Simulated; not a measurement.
The relaxed structure here is a generated cell of Si: the first start was made by placing the elements on the sites of a structure type, and the end was not matched to a known phase here, so it may be hypothetical. Known forms of Si include space group No. 227.

One stationary structure of Si. Space group Cmce (No. 64), AFLOW prototype A_oC8_64_f (A11, as in Ga). All values below come from r2SCAN (plane waves to 500 eV, PAW, scalar-relativistic).

```xyz
4
Lattice="2.3606 -3.8029 0.0000 2.3606 3.8029 0.0000 0.0000 0.0000 3.7502" Properties=species:S:1:pos:R:3 pbc="T T T"
Si     2.3606    -2.6718     0.5528
Si     2.3606     2.6718     3.1974
Si     2.3606     1.1310     1.3223
Si     2.3606    -1.1310     2.4279
```

```yaml
volume_per_atom: 16.83 Å³
band_gap: no gap (metallic)
Density of states at the Fermi level: about 0.32 states/eV/atom (0.05 eV Fermi–Dirac broadening, 12×12×12 k-mesh)
shortest_distances: Si–Si 2.43 Å
k-mesh: 12×12×12
```

Band energies at high-symmetry points (eV from the Fermi level; labels of this space group; no spin-orbit coupling), from −5 eV up to 1.1 eV:

```csv
point,energies
Γ,-3.85 -3.05 -2.46 -0.80
Y,-2.31 -1.93 -0.88 0.11 0.47
C0,-2.84 -2.39 -2.00 -1.49 -1.36 0.92
Σ0,-2.84 -2.39 -2.00 -1.49 -1.36 0.92
Z,-3.63 -3.63 -3.42 -3.42 -2.65 -2.65 -0.58 -0.58
A0,-0.43 -0.43
E0,-0.43 -0.43
T,-4.63 -4.63 -4.29 -4.29
```

No spin polarisation in the result.

The run could not lose the symmetry of its start, so the end can be a saddle point.
